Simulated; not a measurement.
Input:

Input:
```yaml
crystal:
  lattice:
    - [-1.6725956997, 1.6725956997, 5.722444325]
    - [1.6725956997, -1.6725956997, 5.722444325]
    - [1.6725956997, 1.6725956997, -5.722444325]
  atoms:
    - { symbol: Nb, position: [0.2499702974, 0.2499702974, 0.0] }
    - { symbol: Nb, position: [0.9999702974, 0.4999702974, 0.5] }
    - { symbol: P, position: [0.8326597026, 0.8326597026, 0.0] }
    - { symbol: P, position: [0.5826597026, 0.0826597026, 0.5] }
kpoints:
  mp_grid: { grid: [17, 17, 17] }
basis: { xc_grid: 2 }
hamiltonian:
  xc: pbe
  pseudopotentials: { kind: paw }
scf:
  occupations: { method: gaussian, width: 0.05 }
relax:
  f_tol: 0.01
  max_steps: 60
  cell: { stress_tol: 0.015 }
output: { eigenvalues: true }
```

Output (shortened):

```
basis.fft_grid_basis auto: the FFT boxes are laid along the combinations [[1, 0, 1], [0, 1, 1], [0, 0, 1]] of the cell's own vectors, 3.345, 3.345 and 6.192 Å …
Pseudopotential: Nb, paw, valence charge 13
Pseudopotential: P, paw, valence charge 5
Functional definition: PBE
Crystal: 4 atoms, lattice volume = 64.036 Å³
Basis set: ecut = 420 eV, 1231 PW (Γ), FFT grids on a1+a3, a2+a3, a3, exchange–correlation on 48×48×90 points (8 copies of the dense FFT grid, shifted against one another)
Bands: 22, of which v1, the nominal top of the filled ones, is band 18 counted from 1 (17 counted from 0)
Symmetry: 8 space group operations
Space group: I41md (ITA 109), of the structure as read, at distance tolerance 4.0e-5 Å
k-points: 405 of 4913 (time reversal used)
SCF iter   1: F=—  HF=-10620.072079 eV  |F-HF|=—  |Δ(HF+E_count)|=         —  Δρ=8.11e-3  dr2=3.00e-2  ethr=1.77e-3  ⟨swp⟩=6.0  Hψ=45105  notcnv=0
preconditioner: auto → Kerker (q_TF=auto, 2.479 Å⁻¹)
SCF iter   2: F=—  HF=-10620.070808 eV  |F-HF|=—  |Δ(HF+E_count)|=   1.27e-3  Δρ=4.52e-3  dr2=8.11e-3  ethr=8.32e-5  ⟨swp⟩=1.5  Hψ=12513  notcnv=0
SCF iter   3: F=—  HF=-10620.071323 eV  |F-HF|=—  |Δ(HF+E_count)|=   5.15e-4  Δρ=7.19e-4  dr2=2.68e-4  ethr=2.25e-5  ⟨swp⟩=2.1  Hψ=12018  notcnv=0
SCF iter   4: F=—  HF=-10620.071325 eV  |F-HF|=—  |Δ(HF+E_count)|=   2.62e-6  Δρ=1.18e-4  dr2=8.44e-6  ethr=7.46e-7  ⟨swp⟩=2.7  Hψ=15120  notcnv=0
SCF iter   5: F=—  HF=-10620.071328 eV  |F-HF|=—  |Δ(HF+E_count)|=   2.83e-6  Δρ=2.09e-5  dr2=2.82e-7  ethr=2.34e-8  ⟨swp⟩=2.5  Hψ=13157  notcnv=0
SCF iter   6: F=-10620.071328 eV  HF=-10620.071328 eV  |F-HF|=2.85e-9  |Δ(HF+E_count)|=   1.83e-8  Δρ=5.19e-6  dr2=1.55e-8  ethr=2.78e-10  ⟨swp⟩=5.2  Hψ=36917  notcnv=0
SCF 1 converged in 6 iterations: F = -10620.071328 eV  dr2 = 1.55e-8
relax step   1: F+E_penalty+E_count = -10620.07132808 eV  Δ(F+E_penalty+E_count) = +0.000e0 eV  max|allowed force component| = 4.475e-3 eV/Å  Δτ_max = 0.0000 Å  P = -0.038 GPa  Ω = 64.036 Å³  (6 SCF iters, dr2 threshold 1.00e-7 eV, accepted)
Crystal: 4 atoms, lattice volume = 63.978 Å³
iter 1 solved again at ethr=3.10e-7 eV; its pass at ethr=3.10e-3 eV (dr2=1.12e-4 eV) is discarded
SCF iter   1: F=—  HF=-10620.071354 eV  |F-HF|=—  |Δ(HF+E_count)|=         —  Δρ=4.32e-4  dr2=1.28e-4  ethr=3.10e-7  ⟨swp⟩=3.1  Hψ=52582  notcnv=0
preconditioner: auto → Kerker (q_TF=auto, 2.479 Å⁻¹)
SCF iter   2: F=—  HF=-10620.071332 eV  |F-HF|=—  |Δ(HF+E_count)|=   2.17e-5  Δρ=2.54e-4  dr2=4.54e-5  ethr=3.10e-7  ⟨swp⟩=1.2  Hψ=9305  notcnv=0
SCF iter   3: F=—  HF=-10620.071318 eV  |F-HF|=—  |Δ(HF+E_count)|=   1.36e-5  Δρ=3.44e-5  dr2=9.02e-7  ethr=1.26e-7  ⟨swp⟩=2.0  Hψ=12272  notcnv=0
iter 4 did not close the SCF: its close was put off for the readings that it lacked (scf_convergence_deferred on its scf_iter line)
SCF iter   4: F=-10620.071318 eV  HF=-10620.071318 eV  |F-HF|=4.13e-9  |Δ(HF+E_count)|=   2.16e-7  Δρ=9.04e-6  dr2=3.83e-8  ethr=2.51e-9  ⟨swp⟩=2.1  Hψ=13008  notcnv=0
iter 5 did not close the SCF: its close was put off for the readings that it lacked (scf_convergence_deferred on its scf_iter line)
SCF iter   5: F=-10620.071318 eV  HF=-10620.071318 eV  |F-HF|=2.82e-10  |Δ(HF+E_count)|=   1.30e-9  Δρ=1.54e-6  dr2=1.39e-9  ethr=1.06e-10  ⟨swp⟩=2.8  Hψ=14772  notcnv=0
SCF iter   6: F=-10620.071318 eV  HF=-10620.071318 eV  |F-HF|=5.46e-12  |Δ(HF+E_count)|=  7.09e-11  Δρ=3.25e-7  dr2=6.33e-11  ethr=3.87e-12  ⟨swp⟩=1.0  Hψ=25093  notcnv=0
SCF 2 converged in 6 iterations: F = -10620.071318 eV  dr2 = 6.33e-11
relax step   2: F+E_penalty+E_count = -10620.07131808 eV  Δ(F+E_penalty+E_count) = +1.001e-5 eV  max|allowed force component| = 7.873e-3 eV/Å  Δτ_max = 0.0017 Å  P = +0.046 GPa  Ω = 63.978 Å³  energy of the carried Pulay correction = +9.399e-6 eV  (6 SCF …
Crystal: 4 atoms, lattice volume = 64.009 Å³
iter 1 solved again at ethr=8.40e-8 eV; its pass at ethr=3.10e-3 eV (dr2=3.02e-5 eV) is discarded
SCF iter   1: F=—  HF=-10620.071441 eV  |F-HF|=—  |Δ(HF+E_count)|=         —  Δρ=2.26e-4  dr2=3.45e-5  ethr=8.40e-8  ⟨swp⟩=3.1  Hψ=52113  notcnv=0
preconditioner: auto → Kerker (q_TF=auto, 2.479 Å⁻¹)
SCF iter   2: F=—  HF=-10620.071436 eV  |F-HF|=—  |Δ(HF+E_count)|=   4.25e-6  Δρ=1.32e-4  dr2=1.22e-5  ethr=8.40e-8  ⟨swp⟩=1.2  Hψ=9359  notcnv=0
SCF iter   3: F=—  HF=-10620.071432 eV  |F-HF|=—  |Δ(HF+E_count)|=   4.01e-6  Δρ=1.80e-5  dr2=2.51e-7  ethr=3.38e-8  ⟨swp⟩=2.1  Hψ=12315  notcnv=0
SCF iter   4: F=—  HF=-10620.071432 eV  |F-HF|=—  |Δ(HF+E_count)|=   1.28e-8  Δρ=4.85e-6  dr2=1.10e-8  ethr=6.98e-10  ⟨swp⟩=2.0  Hψ=12896  notcnv=0
SCF iter   5: F=—  HF=-10620.071432 eV  |F-HF|=—  |Δ(HF+E_count)|=  4.02e-10  Δρ=8.49e-7  dr2=4.22e-10  ethr=3.06e-11  ⟨swp⟩=2.8  Hψ=14857  notcnv=0
SCF iter   6: F=—  HF=-10620.071432 eV  |F-HF|=—  |Δ(HF+E_count)|=  2.18e-11  Δρ=1.73e-7  dr2=1.78e-11  ethr=1.17e-12  ⟨swp⟩=2.3  Hψ=13933  notcnv=0
SCF iter   7: F=-10620.071432 eV  HF=-10620.071432 eV  |F-HF|=0.00e0  |Δ(HF+E_count)|=  1.82e-12  Δρ=3.23e-8  dr2=6.22e-13  ethr=1.00e-12  ⟨swp⟩=5.0  Hψ=36199  notcnv=0
SCF 3 converged in 7 iterations: F = -10620.071432 eV  dr2 = 6.22e-13
relax step   3: F+E_penalty+E_count = -10620.07143237 eV  Δ(F+E_penalty+E_count) = -1.043e-4 eV  max|allowed force component| = 6.997e-4 eV/Å  Δτ_max = 0.0008 Å  P =  0.000 GPa  Ω = 64.009 Å³  energy of the carried Pulay correction = +4.353e-6 eV  (7 SCF iters, accepted)
Crystal: 4 atoms, lattice volume = 64.009 Å³
iter 1 solved again at ethr=9.70e-9 eV; its pass at ethr=3.10e-3 eV (dr2=3.49e-6 eV) is discarded
SCF iter   1: F=—  HF=-10620.071425 eV  |F-HF|=—  |Δ(HF+E_count)|=         —  Δρ=1.64e-5  dr2=3.83e-9  ethr=9.70e-9  ⟨swp⟩=3.6  Hψ=73462  notcnv=0
preconditioner: auto → Kerker (q_TF=auto, 2.479 Å⁻¹)
SCF iter   2: F=—  HF=-10620.071428 eV  |F-HF|=—  |Δ(HF+E_count)|=   2.50e-6  Δρ=8.29e-6  dr2=9.81e-10  ethr=1.07e-11  ⟨swp⟩=2.0  Hψ=13075  notcnv=0
iter 3 did not close the SCF: its close was put off for the readings that it lacked (scf_convergence_deferred on its scf_iter line)
SCF iter   3: F=-10620.071428 eV  HF=-10620.071428 eV  |F-HF|=9.09e-12  |Δ(HF+E_count)|=   1.47e-7  Δρ=1.09e-7  dr2=1.11e-12  ethr=2.73e-12  ⟨swp⟩=1.0  Hψ=8966  notcnv=0
iter 4 did not close the SCF: its close was put off for the readings that it lacked (scf_convergence_deferred on its scf_iter line)
SCF iter   4: F=-10620.071428 eV  HF=-10620.071428 eV  |F-HF|=1.82e-12  |Δ(HF+E_count)|=  1.46e-11  Δρ=3.55e-8  dr2=2.79e-13  ethr=1.00e-12  ⟨swp⟩=1.0  Hψ=8910  notcnv=0
iter 5 did not close the SCF: its close was put off for the readings that it lacked (scf_convergence_deferred on its scf_iter line)
SCF iter   5: F=-10620.071428 eV  HF=-10620.071428 eV  |F-HF|=0.00e0  |Δ(HF+E_count)|=  3.64e-12  Δρ=5.98e-9  dr2=9.22e-15  ethr=1.00e-12  ⟨swp⟩=1.0  Hψ=8910  notcnv=0
iter 6 did not close the SCF: its close was put off for the readings that it lacked (scf_convergence_deferred on its scf_iter line)
SCF iter   6: F=-10620.071428 eV  HF=-10620.071428 eV  |F-HF|=1.82e-12  |Δ(HF+E_count)|=    0.00e0  Δρ=1.68e-9  dr2=1.78e-15  ethr=1.00e-12  ⟨swp⟩=1.0  Hψ=8910  notcnv=0
SCF iter   7: F=-10620.071428 eV  HF=-10620.071428 eV  |F-HF|=1.82e-12  |Δ(HF+E_count)|=  1.82e-12  Δρ=3.73e-10  dr2=9.06e-17  ethr=1.00e-12  ⟨swp⟩=2.0  Hψ=26230  notcnv=0
SCF 4 converged in 7 iterations: F = -10620.071428 eV  dr2 = 9.06e-17
relax step   4: F+E_penalty+E_count = -10620.07142789 eV  Δ(F+E_penalty+E_count) = +4.482e-6 eV  max|allowed force component| = 6.993e-4 eV/Å  Δτ_max = 0.0000 Å  P =  0.000 GPa  Ω = 64.009 Å³  stress off target by 4.07e-3 GPa  SCF on the basis re-selected at …
basis re-selected at this cell: Δ(F+E_penalty+E_count) = +4.482e-6 eV, ΔP =  0.000 GPa vs the last step
the relaxation is at rest under the 8 symmetry operations that the run kept from its start: a minimum is not shown …
SCF converged after 7 iterations
Stability not checked: this state was not tested for a lower state beside it, because too few of the mixer's solves of this state at the end of the SCF gave a …
Free energy (F): -10620.071428 eV
Harris-Foulkes:  -10620.071428 eV  (|F-HF|=1.82e-12)
Internal energy: -10620.070868 eV  (E = F + TS)
E sigma→0 (E₀):  -10620.071148 eV
Entropy (-TS):   -0.000559 eV (-0.140 meV/atom)
Fermi energy:    14.970724 eV
--- Per-component energies (eV) ---
  E_band       = -143.505413
  E_kinetic    = 934.114052
  E_local      = -1719.656918  (includes V_loc(G=0)·N_el)
  E_nonlocal   = 304.797589
  E_hartree    = 559.232942
  E_xc         = -477.579446
  E_vxc        = -552.249268  (∫ρ·V_xc dr)
  E_paw        = -7284.866365  (= ΣΔE_a)
  E_vpaw       = -228.976775  (= ΣTr[D̂ρ^β])
  E_aug_tail   = 0.000022  (compensation charges beyond the density's cutoff)
  E_ewald      = -2936.112744
  E_smearing   = -0.000559  (= −TS)
  E_closure    =  0.000000  (closes the sum)
  Σ components = -10620.071428   (vs F -10620.071428, Δ=0.00e0)
  [band-id]    e_kinetic+e_local+e_nonlocal+2·e_hartree+e_vxc+e_vpaw+e_augmentation_tail = -143.505413   (vs E_band -143.505413, Δ=-1.66e-7)
--- Forces (eV/Å), atoms counted from 1 ---
  atom   1  Nb     0.00000000     0.00000000    -0.00069929
  atom   2  Nb     0.00000000     0.00000000    -0.00069929
  atom   3  P      0.00000000     0.00000000     0.00069930
  atom   4  P      0.00000000     0.00000000     0.00069930
  max |Σ_I F_I| component: 7.07e-9 eV/Å
--- Stress (GPa, compression-positive) ---
        0.001653       0.000000       0.000000
        0.000000       0.001653       0.000000
        0.000000       0.000000      -0.004070
  P = ⅓ Tr σ = -0.0003 GPa (-0.003 kbar)
--- Band table (eV; the first three rows and the last of 405) ---
  k-point 0: bands = ["-39.9423", "-39.9038", "-16.2231", "-16.0197", "-16.0197", "-15.8751", "-15.8751", "-15.8295", "2.2193", "4.6487", "8.7888", "11.9351", "12.7175", "12.7175", "12.8284", "13.2622", "13.6022", "13.6022", "15.7817", "16.5628", "17.6458", "18.1052"]
  k-point 1: bands = ["-39.9408", "-39.9030", "-16.2182", "-16.0295", "-16.0270", "-15.8854", "-15.8824", "-15.8280", "2.3137", "4.6800", "8.8363", "11.7798", "12.6444", "12.7394", "12.7537", "13.1233", "13.5996", "13.7122", "15.6312", "16.3387", "17.6217", "17.8573"]
  k-point 2: bands = ["-39.9364", "-39.9007", "-16.2047", "-16.0569", "-16.0470", "-15.9118", "-15.9027", "-15.8269", "2.5852", "4.7588", "8.9983", "11.4017", "12.2721", "12.4619", "12.4903", "13.1438", "13.8234", "13.9464", "15.3464", "15.7994", "17.5113", "17.7456"]
  k-point 404: bands = ["-39.9227", "-39.9224", "-16.0499", "-16.0290", "-16.0273", "-16.0168", "-15.8739", "-15.8655", "3.2402", "3.2501", "10.8995", "10.9647", "11.9798", "12.2155", "12.2623", "12.5838", "14.2189", "14.4769", "16.0018", "16.3870", "17.1607", "17.3067"]
--- Relaxed structure (3 steps of the walk, 2 accepted, 1 SCFs on fresh bases) ---
  F+E_penalty+E_count = -10620.07142789 eV   max|allowed force component| = 6.993e-4 eV/Å   (the final SCF, on the basis selected at the relaxed cell)
  cell:  # Å, volume = 64.0090 Å³
    - [-1.6734988355173728, 1.6734988355173728, 5.713866123029325]
    - [1.6734988355173728, -1.6734988355173728, 5.713866123029325]
    - [1.6734988355173728, 1.6734988355173728, -5.713866123029325]
  atoms:
    - { symbol: Nb, position: [0.25003938213496757, 0.25003938213496757, -1.6465284199965775e-19] }
    - { symbol: Nb, position: [1.0000393821349678, 0.5000393821349677, 0.5000000000000001] }
    - { symbol: P, position: [0.8325906178650325, 0.8325906178650325, -7.47102177869038e-19] }
    - { symbol: P, position: [0.5825906178650326, 0.08259061786503247, 0.5000000000000001] }
```

Cost: around 4 core-minutes (rough) on shared cores.

Space group I4_1md. The PBE relaxation kept the symmetry of its start. No spin polarisation was allowed. Spin–orbit coupling is left out wherever it is not named.

Potentials: the later of the program's two PAW sets.

The program is a plane-wave DFT code.
